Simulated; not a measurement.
AlPt in space group P2_13 (No. 198; Al on 4a, Pt on 4a) at seven volumes, DFT-r²SCAN with PAW potentials, atoms relaxed at each in a fixed cubic cell. One row is withheld.

```tsv
V (Å³/atom)	P (GPa)
13.206	23.89
13.641	14.54
14.076	6.65
14.512	-0.01
14.947	-5.61
15.382	-10.33
15.818	?
```

### Question
Fit the shown pressures and predict the withheld one.

### Answer
P = (3/2)B₀(x^(7/2) − x^(5/2))[1 + (3/4)(B′ − 4)(x − 1)] with x = (V₀/V)^(2/3). Least squares on the six rows gives V₀ = 14.512 Å³/atom, B₀ = 203 GPa, B′ = 4.67. At V = 15.818, x = 0.9442 and P = -14.31 GPa. The run itself gave -14.29 GPa.

The first step of the workflow began from a Materials Project structure. It is the ordered FeSi-type (B20) structure, in which AlPt is known. The r²SCAN relaxation kept the symmetry of its start; of distortions, only those at the zone centre were tested. The run is not spin-polarised. Spin–orbit coupling is left out wherever it is not named.

Potentials: the later of the program's two PAW sets.
